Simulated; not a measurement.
Given:

Al2O3:
```
CELL_PARAMETERS angstrom
      2.38667     1.37794     4.33753
     -2.38667     1.37794     4.33753
      0.00000    -2.75589     4.33753
ATOMIC_POSITIONS crystal
  Al 0.14794 0.14794 0.14794
  Al 0.85206 0.85206 0.85206
  Al 0.35206 0.35206 0.35206
  Al 0.64794 0.64794 0.64794
  O  0.94417 0.55583 0.25000
  O  0.05583 0.44417 0.75000
  O  0.25000 0.94417 0.55583
  O  0.75000 0.05583 0.44417
  O  0.55583 0.25000 0.94417
  O  0.44417 0.75000 0.05583
```

This is the PBEsol-relaxed structure. Tensor components refer to the Cartesian frame of this cell.

Problem. All from the unnamed program at the PBEsol level (PAW), unless another level is named. Estimate the Young's modulus.

Solution. 380 GPa.

Problem. What about the elastic constants (relaxed ions, GPa)?

Solution. C11 = 467, C12 = 156, C13 = 117, C14 = 18.5, C33 = 466, C44 = 142.

Space group R-3c (corundum). The PBEsol relaxation kept the symmetry of its start.

Potentials: the earlier of the program's two PAW sets. The files were generated under PBE; for other functionals the program regenerates the frozen cores, and for LDA and PBEsol the local potential too.
